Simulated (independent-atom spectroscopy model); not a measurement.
**X-ray reflectivity of Ru / VO₂ / LiF / GaN**

Model calculation of the specular X-ray reflectivity by Parratt recursion with Névot-Croce roughness and Henke factors; no beam divergence or background; θ is the grazing angle of incidence, not 2θ. Photon energy 8047.8 eV; layers from the top.

```
layer  density (g/cm³)  thickness (nm)  roughness of its top (nm)
   Ru            11.31            2.99                       0.45
  VO₂             4.13             2.7                       0.41
  LiF             2.33            2.52                        0.4
  GaN             6.15       substrate                       0.17
```

(θ (°), log₁₀ R): (0.100, -0.02), (0.150, -0.03), (0.200, -0.04), (0.250, -0.06), (0.300, -0.11), (0.350, -1.24), (0.400, -0.74), (0.450, -0.72), (0.500, -0.77), (0.550, -0.87), (0.600, -1.01), (0.650, -1.18), (0.700, -1.39), (0.750, -1.63), (0.800, -1.89), (0.850, -2.12), (0.900, -2.26), (0.950, -2.30), (1.000, -2.30), (1.050, -2.32), (1.100, -2.37), (1.150, -2.47), (1.200, -2.61), (1.250, -2.81), (1.300, -3.09), (1.350, -3.46), (1.400, -4.04), (1.450, -5.23), (1.500, -4.85), (1.550, -4.28), (1.600, -4.09), (1.650, -4.06), (1.700, -4.16), (1.750, -4.33), (1.800, -4.52), (1.850, -4.53), (1.900, -4.34), (1.950, -4.14), (2.000, -4.00), (2.050, -3.92), (2.100, -3.90), (2.150, -3.94), (2.200, -4.02), (2.250, -4.16), (2.300, -4.37), (2.350, -4.66), (2.400, -5.10), (2.450, -5.70), (2.500, -5.69), (2.550, -5.26)

The reflectivity stays below one half from 0.35° on. Away from its ends the grid shows 4 minima deeper than 0.02 in log₁₀ R, and log₁₀ R is -5.3 at 2.55°.
